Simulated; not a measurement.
SiS$_{2}$:
```
SiS2
1.0
   -2.77107     4.82382     2.76143
    2.77107    -4.82382     2.76143
    2.77107     4.82382    -2.76143
S Si
4 2
Cartesian
  1.60811   3.69092   2.76143
  1.16296  -1.13290   2.76143
  1.60811   5.95672   0.00000
  1.16296   1.13290   0.00000
  0.00000   0.00000   4.14215
  0.00000   0.00000   1.38072
```

This is the r²SCAN+D4-relaxed structure.

Task: All from r²SCAN+D4 (plane waves, PAW), unless another level is named. Predict the Bader charges.

Result: S -1.36, Si +2.72 e.

Space group Ibam. Symmetry was held in the r²SCAN+D4 relaxation.

Potentials: the later of the program's two PAW sets.
